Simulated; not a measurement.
Input, command and steps of a relaxation.

```yaml
crystal:
  lattice:
    - [5.0899111546, 0.0, 0.0]
    - [0.0, 5.0899111546, 0.0]
    - [0.0, 0.0, 5.0899111546]
  atoms:
    - { symbol: Ti, position: [0.134, 0.134, 0.134] }
    - { symbol: Ti, position: [0.366, 0.866, 0.634] }
    - { symbol: Ti, position: [0.634, 0.366, 0.866] }
    - { symbol: Ti, position: [0.866, 0.634, 0.366] }
    - { symbol: Ag, position: [0.8445, 0.8445, 0.8445] }
    - { symbol: Ag, position: [0.6555, 0.1555, 0.3445] }
    - { symbol: Ag, position: [0.3445, 0.6555, 0.1555] }
    - { symbol: Ag, position: [0.1555, 0.3445, 0.6555] }
basis:
  ecutwfc: 420
kpoints:
  mp_grid: { grid: [4, 4, 4] }
hamiltonian:
  xc: pbe
scf:
  occupations: { method: gaussian, width: 0.1 }
  lower_state_search: "off"
output:
  forces: true
  stress: true
  eigenvalues: true
relax:
  adjacent_minimum: "off"
  f_tol: 0.04
  max_steps: 70
  cell: { stress_tol: 0.4 }
```

```bash
dft run input.yaml --threads 1 --pin off --max-ram 2560MiB --backend cpu --events-out ev --progress --plain --runs-dir out
```

Method: DFT PBE, scalar-relativistic, plane waves, PAW.

Of 5 frames 5 are shown, positions in Å and forces in eV/Å; the SCF threshold varies from step to step. Steps run on the plane waves of an earlier cell, with a Pulay correction in the pressure. The basis is chosen afresh for the last frame, the zero of the energies, and at times for earlier ones too; energy and pressure step there, also at an unchanged geometry.

```xyz
8
Lattice="5.0899 0.0000 0.0000 0.0000 5.0899 0.0000 0.0000 0.0000 5.0899" Properties=species:S:1:pos:R:3:forces:R:3 pbc="T T T" step=1 free_energy_over_end_meV_per_atom=123.30 pressure_GPa=12.98
Ti    0.6820    0.6820    0.6820    0.8507    0.8507    0.8507
Ti    1.8629    4.4079    3.2270   -0.8507   -0.8507    0.8507
Ti    3.2270    1.8629    4.4079    0.8507   -0.8507   -0.8507
Ti    4.4079    3.2270    1.8629   -0.8507    0.8507   -0.8507
Ag    4.2984    4.2984    4.2984   -0.0262   -0.0262   -0.0262
Ag    3.3364    0.7915    1.7535    0.0262    0.0262   -0.0262
Ag    1.7535    3.3364    0.7915   -0.0262    0.0262    0.0262
Ag    0.7915    1.7535    3.3364    0.0262   -0.0262    0.0262
8
Lattice="5.3346 0.0000 0.0000 0.0000 5.3346 0.0000 0.0000 0.0000 5.3346" Properties=species:S:1:pos:R:3:forces:R:3 pbc="T T T" step=2 free_energy_over_end_meV_per_atom=28.73 pressure_GPa=-5.03
Ti    0.7874    0.7874    0.7874    0.2303    0.2303    0.2303
Ti    1.8799    4.5471    3.4547   -0.2303   -0.2303    0.2303
Ti    3.4547    1.8799    4.5471    0.2303   -0.2303   -0.2303
Ti    4.5471    3.4547    1.8799   -0.2303    0.2303   -0.2303
Ag    4.5154    4.5154    4.5154   -0.0220   -0.0220   -0.0220
Ag    3.4865    0.8192    1.8481    0.0220    0.0220   -0.0220
Ag    1.8481    3.4865    0.8192   -0.0220    0.0220    0.0220
Ag    0.8192    1.8481    3.4865    0.0220   -0.0220    0.0220
8
Lattice="5.2639 0.0000 0.0000 0.0000 5.2639 0.0000 0.0000 0.0000 5.2639" Properties=species:S:1:pos:R:3:forces:R:3 pbc="T T T" step=3 free_energy_over_end_meV_per_atom=5.46 pressure_GPa=-1.63
Ti    0.8020    0.8020    0.8020    0.1480    0.1480    0.1480
Ti    1.8299    4.4618    3.4339   -0.1480   -0.1480    0.1480
Ti    3.4339    1.8299    4.4618    0.1480   -0.1480   -0.1480
Ti    4.4618    3.4339    1.8299   -0.1480    0.1480   -0.1480
Ag    4.4544    4.4544    4.4544    0.0143    0.0143    0.0143
Ag    3.4414    0.8095    1.8225   -0.0143   -0.0143    0.0143
Ag    1.8225    3.4414    0.8095    0.0143   -0.0143   -0.0143
Ag    0.8095    1.8225    3.4414   -0.0143    0.0143   -0.0143
8
Lattice="5.2374 0.0000 0.0000 0.0000 5.2374 0.0000 0.0000 0.0000 5.2374" Properties=species:S:1:pos:R:3:forces:R:3 pbc="T T T" step=4 free_energy_over_end_meV_per_atom=0.33 pressure_GPa=-0.20
Ti    0.8252    0.8252    0.8252    0.0137    0.0137    0.0137
Ti    1.7935    4.4122    3.4439   -0.0137   -0.0137    0.0137
Ti    3.4439    1.7935    4.4122    0.0137   -0.0137   -0.0137
Ti    4.4122    3.4439    1.7935   -0.0137    0.0137   -0.0137
Ag    4.4353    4.4353    4.4353    0.0086    0.0086    0.0086
Ag    3.4208    0.8021    1.8166   -0.0086   -0.0086    0.0086
Ag    1.8166    3.4208    0.8021    0.0086   -0.0086   -0.0086
Ag    0.8021    1.8166    3.4208   -0.0086    0.0086   -0.0086
8
Lattice="5.2374 0.0000 0.0000 0.0000 5.2374 0.0000 0.0000 0.0000 5.2374" Properties=species:S:1:pos:R:3:forces:R:3 pbc="T T T" step=5 free_energy_over_end_meV_per_atom=0.00 pressure_GPa=-0.21
Ti    0.8252    0.8252    0.8252    0.0137    0.0137    0.0137
Ti    1.7935    4.4122    3.4439   -0.0137   -0.0137    0.0137
Ti    3.4439    1.7935    4.4122    0.0137   -0.0137   -0.0137
Ti    4.4122    3.4439    1.7935   -0.0137    0.0137   -0.0137
Ag    4.4353    4.4353    4.4353    0.0086    0.0086    0.0086
Ag    3.4208    0.8021    1.8166   -0.0086   -0.0086    0.0086
Ag    1.8166    3.4208    0.8021    0.0086   -0.0086   -0.0086
Ag    0.8021    1.8166    3.4208   -0.0086    0.0086   -0.0086
```

The start puts this composition into another compound's structure type, which needn't suit it. At the end the space group is P2_13 (tolerance 0.05 Å).

It took 63 s on 1 thread of Arm Neoverse V1, with other jobs on the host, peak memory 0.41 GiB.

The k mesh is coarse. Spin polarisation was left out, and a magnetic state may lie lower.